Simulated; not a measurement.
Input:

Input:
```yaml
crystal:
  lattice:
    - [2.7365630646, 0.0, 0.0]
    - [-1.3682815323, 2.369933133, 0.0]
    - [0.0, 0.0, 4.3807448857]
  atoms:
    - { symbol: Tc, position: [0.3333333333, 0.6666666667, 0.75] }
    - { symbol: Tc, position: [0.6666666667, 0.3333333333, 0.25] }
kpoints:
  mp_grid: { grid: [17, 17, 9] }
  band_path:
    path:
      - [[0.0, 0.0, 0.0], [0.5, 0.0, 0.0], [0.3333333333, 0.3333333333, 0.0], [0.0, 0.0, 0.0], [0.0, 0.0, 0.5], [0.5, 0.0, 0.5], [0.3333333333, 0.3333333333, 0.5], [0.0, 0.0, 0.5]]  # Γ-M-K-Γ-A-L-H-A
      - [[0.5, 0.0, 0.5], [0.5, 0.0, 0.0]]  # L-M
      - [[0.3333333333, 0.3333333333, 0.5], [0.3333333333, 0.3333333333, 0.0]]  # H-K
    npoints: 12
hamiltonian:
  xc: r2scan
  pseudopotentials: { kind: paw }
scf:
  n_extra_bands: 8
  convergence: { dr2_threshold: 0.0000000001 }
  occupations: { method: gaussian, width: 0.1 }
checkpoint: { write: metal.run }
output:
  forces: true
  stress: true
  eigenvalues: true
  cutoff_correction: 700 eV
  dos:
    e_range: [-15.0, 12.0]
    de: 0.05
    nscf_kmesh: { grid: [26, 26, 14] }
    projected: { site_lists: { cell: [Tc] } }
```

Output (shortened):

```
Pseudopotential: Tc, paw, valence charge 15
Functional definition: r2SCAN
Crystal: 2 atoms, lattice volume = 28.411 Å³
Basis set: ecut = 500 eV, 711 PW (Γ), exchange–correlation on 80×80×128 points (64 copies of the dense FFT grid, shifted against one another)
Bands: 23, of which v1, the nominal top of the filled ones, is band 15 counted from 1 (14 counted from 0)
Symmetry: 24 space group operations
Space group: P63/mmc (ITA 194), of the structure as read, at distance tolerance 3.1e-5 Å
k-points: 165 of 2601
SCF iter   1: F=—  HF=-10819.465336 eV  |F-HF|=—  |Δ(HF+E_count)|=         —  Δρ=5.95e-2  dr2=9.57e-1  dr2_τ=1.15e-1  ethr=3.10e-3  ⟨swp⟩=5.0  Hψ=16361  notcnv=0  defer=12
preconditioner: auto → none
SCF iter   2: F=—  HF=-10819.229965 eV  |F-HF|=—  |Δ(HF+E_count)|=   2.35e-1  Δρ=2.59e-2  dr2=1.76e-1  dr2_τ=3.27e-2  ethr=3.10e-3  ⟨swp⟩=2.2  Hψ=6150  notcnv=0  defer=482
SCF iter   3: F=—  HF=-10819.204939 eV  |F-HF|=—  |Δ(HF+E_count)|=   2.50e-2  Δρ=4.40e-3  dr2=3.56e-3  dr2_τ=3.79e-4  ethr=5.86e-4  ⟨swp⟩=2.9  Hψ=6531  notcnv=0  defer=482
SCF iter   4: F=—  HF=-10819.206085 eV  |F-HF|=—  |Δ(HF+E_count)|=   1.15e-3  Δρ=9.25e-4  dr2=2.30e-4  dr2_τ=6.48e-5  ethr=1.19e-5  ⟨swp⟩=2.0  Hψ=5740  notcnv=0  defer=482
SCF iter   5: F=—  HF=-10819.206003 eV  |F-HF|=—  |Δ(HF+E_count)|=   8.28e-5  Δρ=1.61e-4  dr2=6.74e-6  dr2_τ=6.66e-7  ethr=7.66e-7  ⟨swp⟩=2.9  Hψ=5772  notcnv=0  defer=482
SCF iter   6: F=—  HF=-10819.206002 eV  |F-HF|=—  |Δ(HF+E_count)|=   7.76e-7  Δρ=2.90e-5  dr2=1.62e-7  dr2_τ=2.56e-8  ethr=2.25e-8  ⟨swp⟩=2.9  Hψ=5747  notcnv=0  defer=482
SCF iter   7: F=—  HF=-10819.206001 eV  |F-HF|=—  |Δ(HF+E_count)|=   5.92e-7  Δρ=2.78e-6  dr2=1.50e-9  dr2_τ=3.46e-10  ethr=5.41e-10  ⟨swp⟩=3.0  Hψ=5988  notcnv=0  defer=482
SCF iter   8: F=-10819.206001 eV  HF=-10819.206001 eV  |F-HF|=7.28e-12  |Δ(HF+E_count)|=  7.09e-11  Δρ=3.61e-7  dr2=2.91e-11  dr2_τ=3.85e-12  ethr=1.00e-12  ⟨swp⟩=9.9  Hψ=17870  notcnv=0
SCF 1 converged in 8 iterations: F = -10819.206001 eV  dr2 = 2.91e-11
NSCF: frozen V_eff on 111 k-points
NSCF: frozen V_eff on 560 k-points
SCF converged after 8 iterations
Free energy (F): -10819.206001 eV
Harris-Foulkes:  -10819.206001 eV  (|F-HF|=7.28e-12)
Internal energy: -10819.196617 eV  (E = F + TS)
E sigma→0 (E₀):  -10819.201309 eV
Entropy (-TS):   -0.009384 eV (-4.692 meV/atom)
Estimated correction to a cutoff of 700 eV: -0.006368 eV
Fermi energy:    22.442375 eV
--- Per-component energies (eV) ---
  E_band       = -120.060558
  E_kinetic    = 1247.248247
  E_local      = -2348.145386  (includes V_loc(G=0)·N_el)
  E_nonlocal   = 569.409468
  E_hartree    = 634.186968
  E_xc         = -469.082494
  E_vxc        = -664.568721  (∫ρ·V_xc dr)
  E_paw        = -6588.869507  (= ΣΔE_a)
  E_vpaw       = -237.377702  (= ΣTr[D̂ρ^β])
  E_aug_tail   = -0.000058  (compensation charges beyond the density's cutoff)
  E_vtau       = 44.999416  (kinetic-family band-sum trace: ∫τ·v_τ [+ j·A + Jᵃ·Aᵃ] dr)
  E_ewald      = -3863.456772
  E_core_change = -0.487083  (= ΣΔE_core)
  E_smearing   = -0.009384  (= −TS)
  E_closure    = 0.000000  (closes the sum)
  Σ components = -10819.206001   (vs F -10819.206001, Δ=0.00e0)
  [band-id]    e_kinetic+e_local+e_nonlocal+2·e_hartree+e_vxc+e_vpaw+e_augmentation_tail+e_vtau = -120.060800   (vs E_band -120.060558, Δ=-2.42e-4)
--- Forces (eV/Å), atoms counted from 1 ---
  atom   1  Tc     0.00000000     0.00000000     0.00000000
  atom   2  Tc     0.00000000     0.00000000     0.00000000
  max |Σ_I F_I| component: 4.63e-18 eV/Å
--- Stress (GPa, compression-positive) ---
       -0.001498       0.000000       0.000000
        0.000000      -0.001498       0.000000
        0.000000       0.000000      -0.006413
  P = ⅓ Tr σ = -0.0031 GPa (-0.031 kbar)
--- Band table (eV; the first three rows and the last of 165) ---
  k-point 0: bands = ["-46.4270", "-46.1532", "-18.3433", "-17.1257", "-17.1257", "-16.9207", "-16.9207", "-16.8750", "14.7449", "16.7116", "20.8384", "20.8384", "20.9163", "21.5945", "21.5945", "22.3220", "22.3220", "24.1821", "25.1445", "25.1445", …
  k-point 1: bands = ["-46.4189", "-46.1616", "-18.3015", "-17.1196", "-17.1196", "-16.9270", "-16.9270", "-16.9221", "14.8896", "16.7574", "20.7615", "20.7615", "20.8375", "21.5075", "21.5075", "22.5196", "22.5196", "23.7618", "25.1555", "25.1555", …
  k-point 2: bands = ["-46.3956", "-46.1859", "-18.1803", "-17.1020", "-17.1020", "-17.0565", "-16.9450", "-16.9450", "15.3019", "16.8737", "20.6332", "20.6349", "20.6349", "21.2878", "21.2878", "22.7571", "22.9938", "22.9938", "25.1379", "25.1379", …
  k-point 164: bands = ["-46.1174", "-46.1142", "-18.0551", "-18.0437", "-17.7506", "-17.6736", "-17.1464", "-17.1328", "18.2204", "18.3676", "18.9457", "19.1590", "20.5211", "20.5846", "22.2801", "22.5902", "25.1714", "25.2833", "31.8938", "31.9158", …
```

Cost: roughly 50 core-seconds on shared cores.

Space group P6_3/mmc (hcp (Mg type)). The cell was relaxed with r²SCAN under the symmetry of its start. No spin polarisation was allowed. Spin–orbit coupling is left out wherever it is not named.

Potentials: the later of the program's two PAW sets.

The program is a plane-wave DFT code.
